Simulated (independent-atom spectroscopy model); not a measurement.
# X-ray reflectivity of Pt / WO₃ / BN / GaN

Model calculation of the specular X-ray reflectivity by Parratt recursion with Névot-Croce roughness and Henke factors; no beam divergence or background; θ is the grazing angle of incidence, not 2θ. Photon energy 8047.8 eV; layers from the top.

| layer | density (g/cm³) | thickness (nm) | roughness of its top (nm) |
| --- | --- | --- | --- |
| Pt | 18.8 | 21.3 | 0.24 |
| WO₃ | 6.8 | 5.05 | 0.62 |
| BN | 1.85 | 9.8 | 0.78 |
| GaN | 6.15 | substrate | 0.72 |

(θ (°), log₁₀ R): (0.080, -0.01), (0.110, -0.02), (0.140, -0.02), (0.170, -0.03), (0.200, -0.03), (0.230, -0.04), (0.260, -0.05), (0.290, -0.05), (0.320, -0.06), (0.350, -0.07), (0.380, -0.08), (0.410, -0.10), (0.440, -0.11), (0.470, -0.14), (0.500, -0.18), (0.530, -0.27), (0.560, -0.48), (0.590, -0.76), (0.620, -0.83), (0.650, -0.99), (0.680, -1.32), (0.710, -1.49), (0.740, -1.27), (0.770, -1.29), (0.800, -1.68), (0.830, -2.12), (0.860, -1.81), (0.890, -1.68), (0.920, -1.75), (0.950, -1.95), (0.980, -2.35), (1.010, -2.50), (1.040, -2.12), (1.070, -1.99), (1.100, -2.14), (1.130, -2.53), (1.160, -2.74), (1.190, -2.58), (1.220, -2.51), (1.250, -2.50), (1.280, -2.50), (1.310, -2.64), (1.340, -2.94), (1.370, -3.04), (1.400, -2.85), (1.430, -2.76), (1.460, -2.81), (1.490, -2.90), (1.520, -3.03), (1.550, -3.24), (1.580, -3.31), (1.610, -3.11), (1.640, -2.98), (1.670, -3.04), (1.700, -3.27), (1.730, -3.49), (1.760, -3.48), (1.790, -3.38), (1.820, -3.31), (1.850, -3.30)

The reflectivity stays below one half from 0.56° on. Away from its ends the grid shows 7 minima deeper than 0.02 in log₁₀ R, and log₁₀ R is -3.3 at 1.85°.
